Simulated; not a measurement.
Input file for the program:

Input:
```yaml
crystal:
  lattice:
    - [-2.1755239181, 2.1755239181, 3.3302764778]
    - [2.1755239181, -2.1755239181, 3.3302764778]
    - [2.1755239181, 2.1755239181, -3.3302764778]
  atoms:
    - { symbol: B, position: [0.25, 0.75, 0.5] }
    - { symbol: P, position: [0.0, 0.0, 0.0] }
    - { symbol: O, position: [0.2653095382, 0.3855279659, 0.3970522697] }
    - { symbol: O, position: [0.6144720341, 0.0115243038, 0.8797815723] }
    - { symbol: O, position: [0.9884756962, 0.8682572685, 0.6029477303] }
    - { symbol: O, position: [0.1317427315, 0.7346904618, 0.1202184277] }
kpoints:
  mp_grid: { grid: [9, 9, 9] }
hamiltonian:
  xc: r2scan
  pseudopotentials: { paw: { folder: ./paw }, kind: paw }
scf:
  occupations: { method: gaussian, width: 0.01 }
relax:
  f_tol: 0.01
  max_steps: 60
  cell: { stress_tol: 0.03 }
output: { eigenvalues: true }
```

Output (shortened):

```
Pseudopotential: B, paw, valence charge 3
Pseudopotential: P, paw, valence charge 5
Pseudopotential: O, paw, valence charge 6
Functional definition: r2SCAN
Crystal: 6 atoms, lattice volume = 63.048 Å³
Basis set: ecut = 500 eV, 1581 PW (Γ), exchange–correlation on 144×144×144 points (64 copies of the dense FFT grid, shifted against one another)
Bands: 22, of which v1, the nominal top of the filled ones, is band 16 counted from 1 (15 counted from 0)
Symmetry: 4 space group operations
Space group: I-4 (ITA 82), of the structure as read, at distance tolerance 4.0e-5 Å
k-points: 105 of 729 (time reversal used)
SCF iter   1: F=—  HF=-3196.215825 eV  |F-HF|=—  |Δ(HF+E_count)|=         —  Δρ=1.32e-1  dr2=8.98e0  dr2_τ=1.29e0  ethr=3.10e-3  ⟨swp⟩=7.1  Hψ=14043  notcnv=0
preconditioner: auto → none
SCF iter   2: F=—  HF=-3194.473140 eV  |F-HF|=—  |Δ(HF+E_count)|=    1.74e0  Δρ=5.46e-2  dr2=6.90e-1  dr2_τ=3.04e-1  ethr=3.10e-3  ⟨swp⟩=4.0  Hψ=6819  notcnv=0  defer=192
SCF iter   3: F=—  HF=-3194.485113 eV  |F-HF|=—  |Δ(HF+E_count)|=   1.20e-2  Δρ=2.29e-2  dr2=1.22e-1  dr2_τ=1.26e-2  ethr=2.16e-3  ⟨swp⟩=2.4  Hψ=3861  notcnv=0  defer=192
SCF iter   4: F=—  HF=-3194.542545 eV  |F-HF|=—  |Δ(HF+E_count)|=   5.74e-2  Δρ=3.98e-3  dr2=7.05e-3  dr2_τ=7.43e-4  ethr=3.82e-4  ⟨swp⟩=3.5  Hψ=4421  notcnv=0  defer=191
SCF iter   5: F=—  HF=-3194.543112 eV  |F-HF|=—  |Δ(HF+E_count)|=   5.67e-4  Δρ=5.45e-4  dr2=6.86e-5  dr2_τ=2.72e-5  ethr=2.20e-5  ⟨swp⟩=3.5  Hψ=4897  notcnv=0  defer=189
SCF iter   6: F=—  HF=-3194.543183 eV  |F-HF|=—  |Δ(HF+E_count)|=   7.13e-5  Δρ=1.52e-4  dr2=4.36e-6  dr2_τ=9.18e-7  ethr=2.14e-7  ⟨swp⟩=2.0  Hψ=3840  notcnv=0  defer=189
SCF iter   7: F=—  HF=-3194.543191 eV  |F-HF|=—  |Δ(HF+E_count)|=   7.93e-6  Δρ=1.75e-5  dr2=1.22e-7  dr2_τ=1.67e-8  ethr=1.36e-8  ⟨swp⟩=2.0  Hψ=3801  notcnv=0  defer=189
SCF iter   8: F=-3194.543191 eV  HF=-3194.543191 eV  |F-HF|=2.13e-10  |Δ(HF+E_count)|=   8.11e-9  Δρ=1.80e-6  dr2=1.11e-9  dr2_τ=2.18e-10  ethr=3.13e-10  ⟨swp⟩=13.5  Hψ=13524  notcnv=0
SCF 1 converged in 8 iterations: F = -3194.543191 eV  dr2 = 1.11e-9
relax step   1: F+E_penalty+E_count = -3194.54319114 eV  Δ(F+E_penalty+E_count) = +0.000e0 eV  max|allowed force component| = 5.996e-3 eV/Å  Δτ_max = 0.0000 Å  P = +0.027 GPa  Ω = 63.048 Å³  (8 SCF iters, dr2 threshold 1.00e-7 eV, accepted)
Crystal: 6 atoms, lattice volume = 63.045 Å³
iter 1 solved again at ethr=7.10e-10 eV; its pass at ethr=3.10e-3 eV (dr2=2.27e-7 eV) is discarded
SCF iter   1: F=—  HF=-3194.543196 eV  |F-HF|=—  |Δ(HF+E_count)|=         —  Δρ=3.02e-5  dr2=2.89e-7  dr2_τ=2.94e-6  ethr=7.10e-10  ⟨swp⟩=3.3  Hψ=14747  notcnv=0
preconditioner: auto → none
SCF iter   2: F=—  HF=-3194.543196 eV  |F-HF|=—  |Δ(HF+E_count)|=   2.47e-7  Δρ=1.28e-5  dr2=4.33e-8  dr2_τ=3.88e-9  ethr=7.10e-10  ⟨swp⟩=2.0  Hψ=3878  notcnv=0
SCF iter   3: F=-3194.543196 eV  HF=-3194.543196 eV  |F-HF|=2.21e-9  |Δ(HF+E_count)|=  8.88e-10  Δρ=3.90e-6  dr2=4.56e-9  dr2_τ=7.20e-10  ethr=1.46e-11  ⟨swp⟩=4.1  Hψ=10259  notcnv=0
SCF 2 converged in 3 iterations: F = -3194.543196 eV  dr2 = 4.56e-9
relax step   2: F+E_penalty+E_count = -3194.54319578 eV  Δ(F+E_penalty+E_count) = -4.638e-6 eV  max|allowed force component| = 4.535e-3 eV/Å  Δτ_max = 0.0001 Å  P = +0.017 GPa  Ω = 63.045 Å³  energy of the carried Pulay correction = +1.388e-6 eV  (3 SCF …
Crystal: 6 atoms, lattice volume = 63.045 Å³
iter 1 solved again at ethr=8.83e-7 eV; its pass at ethr=3.10e-3 eV (dr2=2.83e-4 eV) is discarded
SCF iter   1: F=—  HF=-3194.543194 eV  |F-HF|=—  |Δ(HF+E_count)|=         —  Δρ=3.06e-6  dr2=1.85e-9  dr2_τ=4.72e-10  ethr=8.83e-7  ⟨swp⟩=4.5  Hψ=22592  notcnv=0
preconditioner: auto → none
SCF iter   2: F=—  HF=-3194.543195 eV  |F-HF|=—  |Δ(HF+E_count)|=   2.60e-7  Δρ=1.89e-6  dr2=1.02e-9  dr2_τ=9.19e-11  ethr=5.79e-12  ⟨swp⟩=4.4  Hψ=6185  notcnv=0
SCF iter   3: F=—  HF=-3194.543195 eV  |F-HF|=—  |Δ(HF+E_count)|=  2.42e-10  Δρ=9.97e-7  dr2=5.90e-10  dr2_τ=4.95e-11  ethr=3.19e-12  ⟨swp⟩=2.0  Hψ=3804  notcnv=0
SCF iter   4: F=-3194.543195 eV  HF=-3194.543195 eV  |F-HF|=1.09e-11  |Δ(HF+E_count)|=  1.74e-10  Δρ=3.07e-7  dr2=1.39e-11  dr2_τ=2.45e-12  ethr=1.00e-12  ⟨swp⟩=5.8  Hψ=13031  notcnv=0
SCF 3 converged in 4 iterations: F = -3194.543195 eV  dr2 = 1.39e-11
relax step   3: F+E_penalty+E_count = -3194.54319471 eV  Δ(F+E_penalty+E_count) = +1.070e-6 eV  max|allowed force component| = 4.540e-3 eV/Å  Δτ_max = 0.0000 Å  P = +0.017 GPa  Ω = 63.045 Å³  stress off target by 2.86e-2 GPa  SCF on the basis re-selected at …
basis re-selected at this cell: Δ(F+E_penalty+E_count) = +1.070e-6 eV, ΔP =  0.000 GPa vs the last step
the relaxation is at rest under the 4 symmetry operations that the run kept from its start: a minimum is not shown …
SCF converged after 4 iterations
Stability not checked: this state was not tested for a lower state beside it, because too few of the mixer's solves of this state at the end of the SCF gave a …
Free energy (F): -3194.543195 eV
Harris-Foulkes:  -3194.543195 eV  (|F-HF|=1.09e-11)
Internal energy: -3194.543195 eV  (E = F + TS)
E sigma→0 (E₀):  -3194.543195 eV
Fermi energy:    6.480707 eV
--- Per-component energies (eV) ---
  E_band       = -168.758962
  E_kinetic    = 817.655725
  E_local      = -1980.369134  (includes V_loc(G=0)·N_el)
  E_nonlocal   = 243.818835
  E_hartree    = 717.047826
  E_xc         = -386.880049
  E_vxc        = -522.074040  (∫ρ·V_xc dr)
  E_paw        = -1308.086181  (= ΣΔE_a)
  E_vpaw       = -194.883626  (= ΣTr[D̂ρ^β])
  E_aug_tail   = 0.001093  (compensation charges beyond the density's cutoff)
  E_vtau       = 32.996505  (kinetic-family band-sum trace: ∫τ·v_τ [+ j·A + Jᵃ·Aᵃ] dr)
  E_ewald      = -1297.494260
  E_core_change = -0.237049  (= ΣΔE_core)
  E_smearing   =  0.000000  (= −TS)
  E_closure    = 0.000000  (closes the sum)
  Σ components = -3194.543195   (vs F -3194.543195, Δ=0.00e0)
  [band-id]    e_kinetic+e_local+e_nonlocal+2·e_hartree+e_vxc+e_vpaw+e_augmentation_tail+e_vtau = -168.758990   (vs E_band -168.758962, Δ=-2.80e-5)
--- Forces (eV/Å), atoms counted from 1 ---
  atom   1  B      0.00000000     0.00000000     0.00000000
  atom   2  P      0.00000000     0.00000000     0.00000000
  atom   3  O      0.00084812     0.00453998    -0.00000486
  atom   4  O      0.00453998    -0.00084812     0.00000486
  atom   5  O     -0.00084812    -0.00453998    -0.00000486
  atom   6  O     -0.00453998     0.00084812     0.00000486
  max |Σ_I F_I| component: 1.08e-16 eV/Å
--- Stress (GPa, compression-positive) ---
        0.028609       0.000002       0.000000
       -0.000002       0.028609       0.000000
        0.000000       0.000000      -0.005777
  P = ⅓ Tr σ = 0.0171 GPa (0.171 kbar)
--- Band table (eV; the first three rows and the last of 105) ---
  k-point 0: bands = ["-19.8164", "-16.4736", "-16.4736", "-16.2669", "-8.6766", "-4.7752", "-4.7752", "-4.1215", "-0.9955", "0.0281", "0.7121", "1.1485", "1.1485", "1.2739", "2.1504", "2.1504", "10.6114", "11.8075", "14.1955", "14.1955", "15.4590", "17.4923"]…
  k-point 1: bands = ["-19.7419", "-16.6049", "-16.4863", "-16.2868", "-8.5215", "-4.9169", "-4.6681", "-3.9929", "-1.0700", "0.1020", "0.6690", "1.0117", "1.1232", "1.1998", "2.1447", "2.1771", "10.9475", "11.9964", "14.0032", "14.1490", "15.4136", "17.0863"]…
  k-point 2: bands = ["-19.5264", "-16.9506", "-16.5165", "-16.3453", "-8.0973", "-5.2294", "-4.3760", "-3.7440", "-1.2504", "0.2629", "0.2925", "0.6456", "1.0222", "1.3930", "2.1329", "2.2403", "11.7729", "12.4202", "13.5993", "14.1806", "15.3544", "16.7113"]…
  k-point 104: bands = ["-18.8106", "-17.8766", "-16.5788", "-16.5643", "-6.1855", "-5.7833", "-3.8316", "-3.7503", "-0.8581", "-0.4192", "-0.2206", "0.2546", "0.3446", "0.5486", "2.3249", "2.3374", "12.8669", "12.9273", "13.3720", "13.5304", "16.1813", "17.3421"]
--- Relaxed structure (2 steps of the walk, 2 accepted, 1 SCFs on fresh bases) ---
  F+E_penalty+E_count = -3194.54319471 eV   max|allowed force component| = 4.540e-3 eV/Å   (the final SCF, on the basis selected at the relaxed cell)
  cell:  # Å, volume = 63.0454 Å³
    - [-2.175561195706684, 2.175561195706684, 3.330049334151775]
    - [2.175561195706684, -2.175561195706684, 3.330049334151775]
    - [2.175561195706684, 2.175561195706684, -3.330049334151775]
  atoms:
    - { symbol: B, position: [0.24999999999999992, 0.7500000000000001, 0.5000000000000001] }
    - { symbol: P, position: [0.0, 0.0, 0.0] }
    - { symbol: O, position: [0.26534334135405135, 0.3855237435945447, 0.3970729010665707] }
    - { symbol: O, position: [0.6144762564054551, 0.011549157472025867, 0.8798195977595065] }
    - { symbol: O, position: [0.9884508425279739, 0.8682704402874803, 0.6029270989334292] }
    - { symbol: O, position: [0.13172955971251923, 0.7346566586459484, 0.12018040224049334] }
```

Cost: very roughly 90 core-seconds on shared cores.

The first step of the workflow began from a Materials Project structure, measured or hypothetical; the Crystallography Open Database files this formula in space group No. 82, but the cells were not matched. Whether it is the stable phase at ambient conditions was not checked. The r²SCAN relaxation kept the symmetry of its start; its stability against distortions is not shown here.

Potentials: the earlier of the program's two PAW sets. The files were generated under PBE; for other functionals the program regenerates the frozen cores, and for LDA and PBEsol the local potential too.

The program is a plane-wave DFT code.
